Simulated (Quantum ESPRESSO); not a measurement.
```yaml
crystal:
  lattice:
    - [9.58868, 0.00000, 0.00000]
    - [-4.79434, 8.30404, 0.00000]
    - [0.00000, 0.00000, 3.41145]
  atoms:
    - { symbol: In, position: [0.66667, 0.33333, 0.25000] }
    - { symbol: In, position: [0.33333, 0.66667, 0.75000] }
    - { symbol: Cl, position: [0.78184, 0.21816, 0.75000] }
    - { symbol: Cl, position: [0.21816, 0.78184, 0.25000] }
    - { symbol: Cl, position: [0.56368, 0.78184, 0.25000] }
    - { symbol: Cl, position: [0.43632, 0.21816, 0.75000] }
    - { symbol: Cl, position: [0.78184, 0.56368, 0.75000] }
    - { symbol: Cl, position: [0.21816, 0.43632, 0.25000] }
```
Geometry: a computed entry of the Materials Project; it was not checked against measured cells. It is InCl3 in P6₃/mmc; whether this form has been observed was not checked. Stability against distortions was not tested. Forces on the atoms reach 0.19 eV/Å at this level. The layers lie 3.6 Å apart; this gap hangs on dispersion, and neither it nor the stacking was checked against the measured crystal.

A lattice sum over point charges, one formal value an element (In +3, Cl -1), with no Sternheimer factor, costs far less than a self-consistent run. Taken along the main axis of each site's self-consistent tensor, it gives:

```csv
site,"V along that axis, point charges (a.u.)"
"In (atoms 1, 2)",0.023
"Cl (atoms 3, 4, 5, 6, 7, 8)",-0.039
```

Question: How do the values of a PBE PAW density (pw.x of a modified build of Quantum ESPRESSO, JTH datasets) with the all-electron reconstruction of Petrilli and co-workers compare?

Answer: 
| site | Vzz, PAW (a.u.) | PAW over point charges |
|---|---|---|
| In | -0.686 | -30 |
| Cl | -1.344 | 35 |
Along that axis the sign differs on In.  Cores are frozen. Against all-electron runs on small test molecules, this scheme's |Vzz| missed by −17 % on In, −3 to −9 % on Cl. Spin–orbit coupling is left out, a limit on In.
